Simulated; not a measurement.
BeSnN$_{2}$:
```cif
data_Be4N8Sn4
_chemical_formula_sum 'Sn4 Be4 N8'
_space_group_name_H-M_alt 'Pna21'
_space_group_IT_number 33
_space_group_name_Hall 'P 2c -2n'
_cell_length_a 5.53470
_cell_length_b 6.28050
_cell_length_c 5.14261
_cell_angle_alpha 90.000
_cell_angle_beta 90.000
_cell_angle_gamma 90.000
loop_
_atom_site_label
_atom_site_type_symbol
_atom_site_symmetry_multiplicity
_atom_site_Wyckoff_symbol
_atom_site_fract_x
_atom_site_fract_y
_atom_site_fract_z
_atom_site_occupancy
Sn1 Sn 4 a 0.39667 0.12232 0.49674 1
Be1 Be 4 a 0.07493 0.12449 0.99946 1
N1 N 4 a 0.10429 0.64865 0.40481 1
N2 N 4 a 0.05204 0.10010 0.34501 1
```

Relaxed at zero pressure with PBE (plane waves, PAW).

Problem. The volume is raised by 6 % and shape and atoms relax at that volume. What pressure results, and how do the axes share the change?

Solution. -8.0 GPa; a 2.0 %, b 2.0 %, c 1.9 %; the energy rises by 18 meV/atom.

Problem. The gap sampled on the k-mesh is 1.29 eV before. And after?

Solution. 1.14 eV.

Problem. Give the new structure.

Solution. 
Space group Pna2₁ (No. 33); a = 5.6466 Å, b = 6.4047 Å, c = 5.2395 Å, α = β = γ = 90.00°

```
atom  site  symmetry       x       y       z
----  ----  --------  ------  ------  ------
Sn      4a         1  0.3989  0.1230  0.4965
Be      4a         1  0.0738  0.1240  0.9997
N       4a         1  0.1023  0.6471  0.4024
N       4a         1  0.0553  0.1013  0.3475
```

The phase is kept; no other phase was compared at this pressure.

Space group Pna2_1. The start of the workflow was typed in or built on a structure type; neither database checked (COD, Materials Project) lists it. Whether it is the stable phase at ambient conditions was not checked. The cell was relaxed with PBE under the symmetry of its start; its stability against distortions is not shown here. Scalar-relativistic: spin–orbit coupling is off unless named, which matters more the heavier the elements.

Potentials: the earlier of the program's two PAW sets.
